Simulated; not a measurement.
A starting guess for MgTe:

```
CELL_PARAMETERS angstrom
      0.00000     2.86809     2.86809
      2.86809     0.00000     2.86809
      2.86809     2.86809     0.00000
ATOMIC_POSITIONS crystal
  Te 0.00000 0.00000 0.00000
  Mg 0.50000 0.50000 0.50000
```

Question: What pressure does plane-wave PAW PBEsol find here?

Answer: 5.3 GPa.

Question: Cell and atoms are relaxed under the start's symmetry. What changes?

Answer: The volume grows by 9.2 % and the energy changes by -33 meV/atom; space group Fm-3m. Structure at the end of this first relaxation, on a coarse k-mesh:
```
CELL_PARAMETERS angstrom
      0.00000     2.95363     2.95363
      2.95363     0.00000     2.95363
      2.95363     2.95363     0.00000
ATOMIC_POSITIONS crystal
  Te 0.00000 0.00000 0.00000
  Mg 0.50000 0.50000 0.50000
```

The cell is a constructed one: a structure type filled with these elements; the Crystallography Open Database copy checked does not list it. COD files the formula under space group No. 186, so this cell is another polymorph or a model. Whether it is the stable phase at ambient conditions was not checked. The PBEsol relaxation kept the symmetry of its start; its stability against distortions is not shown here. Scalar-relativistic: spin–orbit coupling is off unless named, which matters more the heavier the elements.

Potentials: the later of the program's two PAW sets.
